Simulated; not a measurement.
In the unnamed program at the PBE level (PAW), NiRuN$_{2}$ in the trigonal phase (R-3m; Ru on 3b, Ni on 3a, N on 6c) relaxes to a = 2.816 Å, c = 18.316 Å. Ru has 6 nearest neighbours from 2.06 Å (octahedral); Ni has 2 nearest neighbours from 1.79 Å (linear). Against the elements it lies at 0.52 eV/atom, with no fitted shifts.

Electronic character: metallic (no gap). The magnetic state found is non-magnetic (starting moments vanished).

The start of the workflow was typed in or built on a structure type; neither database checked (COD, Materials Project) lists it. Whether it is the stable phase at ambient conditions was not checked. Symmetry was held in the PBE relaxation; its stability against distortions is not shown here. The workflow began spin-polarised and lost its moments. Its formation energy is positive at this level, so the cell may be metastable or incomplete. The references are the lowest solids computed at this level, not always the standard phases (solids in place of the gases). Spin–orbit coupling is left out wherever it is not named.

Potentials: the later of the program's two PAW sets.
